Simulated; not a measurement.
Zn2SeS: what symmetry allows forces and stress to be

```yaml
crystal:
  lattice:
    - [3.84201, -0.15637, 0.01185]
    - [-0.15637, 3.84201, 0.01185]
    - [0.01673, 0.01673, 5.49693]
  atoms:
    - { symbol: Zn, position: [0.49346, 0.99808, 0.75740] }
    - { symbol: Zn, position: [0.00192, 0.50654, 0.24260] }
    - { symbol: Se, position: [0.01554, 0.98446, 0.50000] }
    - { symbol: S, position: [0.48908, 0.51092, 0.00000] }
```

These are results of DFT PBE, scalar-relativistic, plane waves, PAW, not measurements.

Cutoff 420 eV; k points 8×8×6 on the computed 4-atom cell (Γ-centred); Gaussian smearing, width 0.02 eV; no spin polarisation.

This distorted cell has space group C2, with 2 operations.

Question: Without a calculation: in which directions can each atom feel a force?

Answer: A force must be left unchanged by every operation that keeps its atom in place, so it lies in the space that those operations leave fixed. Atoms that the group maps onto each other feel forces of one size.
```json
{"atom": "Zn1", "site symmetry": "1", "operations at the site": "1", "equivalent to atom": "1", "allowed force (Cartesian)": "any direction"}
{"atom": "Zn2", "site symmetry": "1", "operations at the site": "1", "equivalent to atom": "1", "allowed force (Cartesian)": "any direction"}
{"atom": "Se3", "site symmetry": "2", "operations at the site": "2", "equivalent to atom": "3", "allowed force (Cartesian)": "along (0.71, -0.71, 0.00)"}
{"atom": "S4", "site symmetry": "2", "operations at the site": "2", "equivalent to atom": "4", "allowed force (Cartesian)": "along (0.71, -0.71, 0.00)"}
```

That leaves 5 independent force components of 12, tied by 1 condition that the forces sum to zero, so 4 remain. A relaxation in this cell that keeps the symmetry moves the atoms in these directions alone.

Question: And the stress tensor?

Answer: It must be invariant under the point group, which leaves 4 independent components: xx = yy, yz = xz.

Question: Do the computed values obey this?

Answer: Yes. Forces (eV/Å):
```
Zn1  0.561  0.289  0.410
Zn2 -0.289 -0.561 -0.410
Se3 -0.754  0.754  0.000
S4   0.482 -0.482  0.000
```

Stress (GPa, compression positive, xx yy zz yz xz xy): 5.76 5.76 6.12 0.44 0.44 1.38. The program imposes the same operations on density, forces and stress, so this confirms the analysis and is no independent test of the calculation.

Timing: the PBE single point behind this (4 atoms in its input) needed 10 s on one thread (processor not recorded). The program was a development build.
